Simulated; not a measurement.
**Al3Co2Ni and its competing phases**

Theory: DFT PBE, scalar-relativistic, plane waves, PAW. Settings: cutoff 420 eV, Γ-centred meshes spaced at most about 0.3 Å⁻¹, and about 0.25 Å⁻¹ or finer for metals (2π included), Gaussian smearing. Spin is collinear in cells that carry moments; the others ran without spin or lost their moments.

The zero of energy is the elements' standard structures at the same level; no fitted shifts are applied.

Temperature and zero-point effects are left out. For metals, differences of a few meV/atom aren't resolved. Another magnetic order may lie lower.

The competitors are the elements and 19 reference phases of this chemical system (from databases or known types, among them Al2CoNi, Al2Ni3, Al3Co, Al3Ni, Al3Ni2, Al3Ni5, Al4Ni3, Al5Co2), relaxed at the same level; some compounds that the Crystallography Open Database lists (Al13Co4) aren't among them, so the margin is a lower bound.

The candidate was reached from: Ni/Co ordered on a cell of AlNi.

```
Al Co Ni
1.0
     4.06317    0.00000    0.00000
    -2.03159    3.51881    0.00000
     0.00000    0.00000    4.97163
Al Co Ni
3 2 1
Direct
  0.00000 0.00000 0.00000
  0.66667 0.33333 0.32958
  0.33333 0.66667 0.67042
  0.66667 0.33333 0.83250
  0.33333 0.66667 0.16750
  0.00000 0.00000 0.50000
```

The lowest competing mixture at this composition:

```json
{"phase": "AlCo", "space group": "Pm-3m (No. 221)", "source": "Materials Project", "share of atoms": "0.6667", "ΔE_f (eV/atom)": "-0.592"}
{"phase": "AlNi", "space group": "P4/mmm (No. 123)", "source": "Materials Project", "share of atoms": "0.3333", "ΔE_f (eV/atom)": "-0.653"}
```

Problem. What are the hull's energy here, the candidate's formation energy and its margin?

Solution. The hull lies at -0.612 eV/atom, the weighted sum of the last column. The candidate has -0.590 eV/atom, which is at least 22 meV/atom above it. The candidate matches no cell in the subsets of the Crystallography Open Database and the Materials Project at hand. Whether it is a true minimum wasn't tested by phonons. It carries parallel moments up to 0.6 μB.
